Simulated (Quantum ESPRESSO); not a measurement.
Ti4FO6N, one run as intended and one with a planted mistake

Computed values, not a measurement. The program is pw.x of Quantum ESPRESSO 7.5 (plane-wave density functional theory). The cell is made up: 12 atoms on a fluorite lattice, with randomly drawn elements, strain and displacements, not relaxed. PseudoDojo standard norm-conserving files (v0.5 for PBE, v0.4.1 for LDA and PBEsol) set the functional; there is no spin polarisation, spin-orbit coupling or dispersion term, and the masses in the input are unused placeholders.

Intended input:

```
&control calculation='scf', pseudo_dir='./dojo.nc.sr.pbe.v0_5.standard.upf', outdir='./o', disk_io='low', tprnfor=.true., tstress=.true. /
&system ibrav=0, nat=12, ntyp=4, nbnd=54, ecutwfc=84.00895049, nosym=.true., tot_charge=0,
 occupations='smearing', smearing='fd', degauss=0.0018374661
/
&electrons conv_thr=7.350e-09, electron_maxstep=60, /
ATOMIC_SPECIES
F 1.0 F.upf
N 1.0 N.upf
O 1.0 O.upf
Ti 1.0 Ti.upf
CELL_PARAMETERS angstrom
4.8447 -0.027 -0.0353
-0.027 4.7148 -0.0206
-0.0353 -0.0206 4.7586
ATOMIC_POSITIONS angstrom
Ti 0.0569 0.0535 0.0711
Ti -0.1563 2.4212 2.3718
Ti 2.4318 -0.0396 2.5009
Ti 2.4672 2.3367 -0.0097
F 1.1011 1.1029 1.2045
O 1.1261 1.2239 3.6474
O 1.1847 3.4979 1.1454
O 1.0535 3.4144 3.4409
O 3.4973 1.208 1.155
O 3.5138 1.0822 3.4887
N 3.4682 3.5017 0.9657
O 3.662 3.4346 3.3995
K_POINTS automatic
5 5 5 1 1 1
```

The log is shortened where brackets say so; the opening notice, blank lines, dates and the lines on written files are dropped, and the path of the files is cut. It prints rydbergs, bohrs and kilobars, and counts compression as positive stress. Where no state is partly filled, the Fermi energy that it prints is only some level between the filled and the empty states on the mesh, and need not lie in the true gap.

Log of the intended run:

```
     Program PWSCF v.7.5
     Parallel version (MPI & OpenMP), running on       4 processor cores
     Number of MPI processes:                 4
     Threads/MPI process:                     1
     [start-up lines left out]
     bravais-lattice index     =            0
     lattice parameter (alat)  =       9.1555  a.u.
     unit-cell volume          =     733.4327 (a.u.)^3
     number of atoms/cell      =           12
     number of atomic types    =            4
     number of electrons       =        96.00
     number of Kohn-Sham states=           54
     kinetic-energy cutoff     =      84.0090  Ry
     charge density cutoff     =     336.0358  Ry
     scf convergence threshold =      7.3E-09
     mixing beta               =       0.7000
     number of iterations used =            8  plain     mixing
     Exchange-correlation= PBE
                           (   1   4   3   4   0   0   0)
     [axes and pseudopotential details left out]
   Cartesian axes
     site n.     atom                  positions (alat units)
         1        Ti     tau(   1) = (   0.0117443   0.0110425   0.0146752  )
         2        Ti     tau(   2) = (  -0.0322607   0.4997416   0.4895453  )
         3        Ti     tau(   3) = (   0.5019295  -0.0081735   0.5161919  )
         4        Ti     tau(   4) = (   0.5092361   0.4823006  -0.0020021  )
         5        F      tau(   5) = (   0.2272697   0.2276413   0.2486117  )
         6        O      tau(   6) = (   0.2324298   0.2526160   0.7528323  )
         7        O      tau(   7) = (   0.2445250   0.7219751   0.2364134  )
         8        O      tau(   8) = (   0.2174450   0.7047405   0.7102102  )
         9        O      tau(   9) = (   0.7218513   0.2493342   0.2383948  )
        10        O      tau(  10) = (   0.7252569   0.2233687   0.7200762  )
        11        N      tau(  11) = (   0.7158450   0.7227594   0.1993228  )
        12        O      tau(  12) = (   0.7558458   0.7089098   0.7016651  )
     number of k points=    63  Fermi-Dirac smearing, width (Ry)=  0.0018
                       cart. coord. in units 2pi/alat
        k(    1) = (   0.1013332   0.1037899   0.1030147), wk =   0.0320000
        k(    2) = (   0.1028220   0.1046882   0.3066569), wk =   0.0320000
     [further k points left out]
     Dense  grid:    76271 G-vectors     FFT dimensions: (  54,  54,  54)
     Estimated max dynamical RAM per process >     245.98 MB
     Estimated total dynamical RAM >     928.05 MB
     Initial potential from superposition of free atoms
     starting charge      95.9936, renormalised to      96.0000
     Starting wfcs are   72 randomized atomic wfcs
     total cpu time spent up to now is        5.6 secs
     per-process dynamical memory:   197.2 Mb
     Self-consistent Calculation
     iteration #  1     ecut=    84.01 Ry     beta= 0.70
     Davidson diagonalization with overlap
     ethr =  1.00E-02,  avg # of iterations =  2.0
     total cpu time spent up to now is       15.1 secs
     total energy              =    -740.92625648 Ry
     estimated scf accuracy    <       6.15607897 Ry
     iteration #  2     ecut=    84.01 Ry     beta= 0.70
     Davidson diagonalization with overlap
     ethr =  6.41E-03,  avg # of iterations =  7.6
     total cpu time spent up to now is       35.8 secs
     total energy              =    -733.90211388 Ry
     estimated scf accuracy    <      75.43736409 Ry
     [iterations 3 to 19 left out]
     iteration # 20     ecut=    84.01 Ry     beta= 0.70
     Davidson diagonalization with overlap
     ethr =  2.11E-10,  avg # of iterations =  4.7
     total cpu time spent up to now is      296.5 secs
     total energy              =    -744.32716777 Ry
     estimated scf accuracy    <       0.00000003 Ry
     iteration # 21     ecut=    84.01 Ry     beta= 0.70
     Davidson diagonalization with overlap
     ethr =  3.31E-11,  avg # of iterations =  5.7
     total cpu time spent up to now is      310.3 secs
     End of self-consistent calculation
     [lines on levels left out]
     the Fermi energy is    13.5683 ev
!    total energy              =    -744.32716778 Ry
     estimated scf accuracy    <          5.1E-09 Ry
     smearing contrib. (-TS)   =      -0.00000000 Ry
     internal energy E=F+TS    =    -744.32716778 Ry
     The total energy is F=E-TS. E is the sum of the following terms:
     one-electron contribution =    -178.74443157 Ry
     hartree contribution      =     146.77719548 Ry
     xc contribution           =    -137.75818721 Ry
     ewald contribution        =    -574.60174449 Ry
     convergence has been achieved in  21 iterations
     Forces acting on atoms (cartesian axes, Ry/au):
     atom    1 type  4   force =    -0.07605582   -0.12818093   -0.05816427
     atom    2 type  4   force =    -0.02153844    0.03387175   -0.04749681
     atom    3 type  4   force =     0.00894487   -0.08963411   -0.02752286
     atom    4 type  4   force =     0.02144459    0.05187384   -0.03100636
     atom    5 type  1   force =     0.02735813    0.03746236    0.05410789
     atom    6 type  3   force =    -0.03208042   -0.08929852   -0.02943729
     atom    7 type  3   force =    -0.06407085    0.00188327   -0.02753924
     atom    8 type  3   force =     0.08931328    0.10853236    0.04557853
     atom    9 type  3   force =     0.02563203   -0.05906731    0.00076171
     atom   10 type  3   force =     0.03249305    0.00916193    0.03686069
     atom   11 type  2   force =     0.08014747    0.08497073    0.05553652
     atom   12 type  3   force =    -0.09158789    0.03842463    0.02832148
     Total force =     0.343713     Total SCF correction =     0.000195
     Computing stress (Cartesian axis) and pressure
          total   stress  (Ry/bohr**3)                   (kbar)     P=      203.86
   0.00093937   0.00023347   0.00039970          138.19       34.35       58.80
   0.00023347   0.00178444   0.00046813           34.35      262.50       68.86
   0.00039970   0.00046813   0.00143361           58.80       68.86      210.89
     init_run     :      5.22s CPU      5.49s WALL (       1 calls)
     electrons    :    303.76s CPU    304.67s WALL (       1 calls)
     forces       :      1.93s CPU      1.94s WALL (       1 calls)
     stress       :      7.01s CPU      7.02s WALL (       1 calls)
     [timing details left out]
     PWSCF        :   5m18.11s CPU   5m19.36s WALL
     JOB DONE.
```

A second run has one planted mistake: two atoms have their elements exchanged. The input lines that differ, file-writing options aside:

```
- O 1.0535 3.4144 3.4409
+ N 1.0535 3.4144 3.4409
- N 3.4682 3.5017 0.9657
+ O 3.4682 3.5017 0.9657
```

Its log:

```
     Program PWSCF v.7.5
     Parallel version (MPI & OpenMP), running on       4 processor cores
     Number of MPI processes:                 4
     Threads/MPI process:                     1
     [start-up lines left out]
     bravais-lattice index     =            0
     lattice parameter (alat)  =       9.1555  a.u.
     unit-cell volume          =     733.4327 (a.u.)^3
     number of atoms/cell      =           12
     number of atomic types    =            4
     number of electrons       =        96.00
     number of Kohn-Sham states=           54
     kinetic-energy cutoff     =      84.0090  Ry
     charge density cutoff     =     336.0358  Ry
     scf convergence threshold =      7.3E-09
     mixing beta               =       0.7000
     number of iterations used =            8  plain     mixing
     Exchange-correlation= PBE
                           (   1   4   3   4   0   0   0)
     [axes and pseudopotential details left out]
   Cartesian axes
     site n.     atom                  positions (alat units)
         1        Ti     tau(   1) = (   0.0117443   0.0110425   0.0146752  )
         2        Ti     tau(   2) = (  -0.0322607   0.4997416   0.4895453  )
         3        Ti     tau(   3) = (   0.5019295  -0.0081735   0.5161919  )
         4        Ti     tau(   4) = (   0.5092361   0.4823006  -0.0020021  )
         5        F      tau(   5) = (   0.2272697   0.2276413   0.2486117  )
         6        O      tau(   6) = (   0.2324298   0.2526160   0.7528323  )
         7        O      tau(   7) = (   0.2445250   0.7219751   0.2364134  )
         8        N      tau(   8) = (   0.2174450   0.7047405   0.7102102  )
         9        O      tau(   9) = (   0.7218513   0.2493342   0.2383948  )
        10        O      tau(  10) = (   0.7252569   0.2233687   0.7200762  )
        11        O      tau(  11) = (   0.7158450   0.7227594   0.1993228  )
        12        O      tau(  12) = (   0.7558458   0.7089098   0.7016651  )
     number of k points=    63  Fermi-Dirac smearing, width (Ry)=  0.0018
                       cart. coord. in units 2pi/alat
        k(    1) = (   0.1013332   0.1037899   0.1030147), wk =   0.0320000
        k(    2) = (   0.1028220   0.1046882   0.3066569), wk =   0.0320000
     [further k points left out]
     Dense  grid:    76271 G-vectors     FFT dimensions: (  54,  54,  54)
     Estimated max dynamical RAM per process >     245.98 MB
     Estimated total dynamical RAM >     928.05 MB
     Initial potential from superposition of free atoms
     starting charge      95.9936, renormalised to      96.0000
     Starting wfcs are   72 randomized atomic wfcs
     total cpu time spent up to now is        5.7 secs
     per-process dynamical memory:   197.2 Mb
     Self-consistent Calculation
     iteration #  1     ecut=    84.01 Ry     beta= 0.70
     Davidson diagonalization with overlap
     ethr =  1.00E-02,  avg # of iterations =  2.0
     total cpu time spent up to now is       15.0 secs
     total energy              =    -740.87719980 Ry
     estimated scf accuracy    <       6.18928565 Ry
     iteration #  2     ecut=    84.01 Ry     beta= 0.70
     Davidson diagonalization with overlap
     ethr =  6.45E-03,  avg # of iterations =  7.5
     total cpu time spent up to now is       37.8 secs
     total energy              =    -733.89693357 Ry
     estimated scf accuracy    <      76.00035607 Ry
     [iterations 3 to 23 left out]
     iteration # 24     ecut=    84.01 Ry     beta= 0.70
     Davidson diagonalization with overlap
     ethr =  2.77E-11,  avg # of iterations =  1.1
     total cpu time spent up to now is      317.3 secs
     total energy              =    -744.31513721 Ry
     estimated scf accuracy    <       0.00000002 Ry
     iteration # 25     ecut=    84.01 Ry     beta= 0.70
     Davidson diagonalization with overlap
     ethr =  2.11E-11,  avg # of iterations =  2.0
     total cpu time spent up to now is      326.6 secs
     End of self-consistent calculation
     [lines on levels left out]
     the Fermi energy is    13.7197 ev
!    total energy              =    -744.31513720 Ry
     estimated scf accuracy    <          5.9E-09 Ry
     smearing contrib. (-TS)   =      -0.00000000 Ry
     internal energy E=F+TS    =    -744.31513720 Ry
     The total energy is F=E-TS. E is the sum of the following terms:
     one-electron contribution =    -179.23138732 Ry
     hartree contribution      =     147.04061236 Ry
     xc contribution           =    -137.76348281 Ry
     ewald contribution        =    -574.36087942 Ry
     convergence has been achieved in  25 iterations
     Forces acting on atoms (cartesian axes, Ry/au):
     atom    1 type  4   force =    -0.01493497   -0.12627724   -0.12343247
     atom    2 type  4   force =     0.03894360    0.03028719    0.01589980
     atom    3 type  4   force =    -0.05615259   -0.09734426    0.02509006
     atom    4 type  4   force =    -0.02530961    0.04595131   -0.08585686
     atom    5 type  1   force =     0.02553836    0.03710180    0.05476993
     atom    6 type  3   force =    -0.01936625   -0.07896841   -0.00953672
     atom    7 type  3   force =    -0.05693865   -0.00170112   -0.03688395
     atom    8 type  2   force =     0.08568335    0.11049070    0.03945967
     atom    9 type  3   force =     0.01350017   -0.05652129   -0.01841183
     atom   10 type  3   force =     0.03563442    0.01591072    0.04246771
     atom   11 type  3   force =     0.07897710    0.07765658    0.05943214
     atom   12 type  3   force =    -0.10557493    0.04341403    0.03700253
     Total force =     0.363536     Total SCF correction =     0.000134
     Computing stress (Cartesian axis) and pressure
          total   stress  (Ry/bohr**3)                   (kbar)     P=      207.44
   0.00099624   0.00026933   0.00041029          146.55       39.62       60.36
   0.00026933   0.00176095   0.00046457           39.62      259.04       68.34
   0.00041029   0.00046457   0.00147324           60.36       68.34      216.72
     init_run     :      5.30s CPU      5.58s WALL (       1 calls)
     electrons    :    319.85s CPU    320.91s WALL (       1 calls)
     forces       :      1.99s CPU      2.01s WALL (       1 calls)
     stress       :      6.99s CPU      7.02s WALL (       1 calls)
     [timing details left out]
     PWSCF        :   5m34.32s CPU   5m35.77s WALL
     JOB DONE.
```

```
                                            intended run  run with the mistake
                          free energy (eV)    -10127.087            -10126.923
                    smearing term -TS (eV)        0.0000                0.0000
                            pressure (GPa)         20.39                 20.74
            largest force component (eV/Å)         3.296                 3.247
largest change of a force component (eV/Å)                               1.678
                                iterations            21                    25
```

For scale, a rerun of the intended cell at 1437 eV and a 7 x 7 x 7 mesh moved values by no more than 0.003 eV in energy, 0.05 GPa in stress and 0.004 eV/Å in force.